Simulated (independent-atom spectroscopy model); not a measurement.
PrCoO₃: microprobe k-ratios

Material: PrCoO₃, density 7.62 g/cm³ (from a cell in the Crystallography Open Database). k-ratios are calculated against notional pure-element standards by Monte Carlo with 8000 tracks; absorption is included, secondary fluorescence is not, and H to Be give no line. Absorption of lines under 1 keV comes from tables that are poor there, so their k-ratios are uncertain by tens of per cent; lines near an edge of the matrix are ill-defined too.

Input settings:

```yaml
task: "epma"
elements: ["Pr", "Co", "O"]
counts: [1, 1, 3]
density: 7.62   # g/cm^3
beam_energy: 20.0   # keV
take_off_angle: 52.5   # deg
```

Beam 20 keV at normal incidence, take-off angle 52.5°.

| line | mass share (%) | k-ratio | k / mass fraction | escaping fraction | mean depth (nm) |
| --- | --- | --- | --- | --- | --- |
| Pr Lα | 56.9 | 0.512 | 0.90 | 0.94 | 320 |
| Co Kα | 23.8 | 0.225 | 0.95 | 0.91 | 290 |
| O Kα | 19.4 | 0.138 | 0.71 | 0.34 | 400 |

Run: 1.1 s of CPU time on 1 thread of Intel(R) Xeon(R) Processor @ 2.60GHz (shared host), peak memory 0.87 GiB. The time includes the standards where they had not yet been cached.
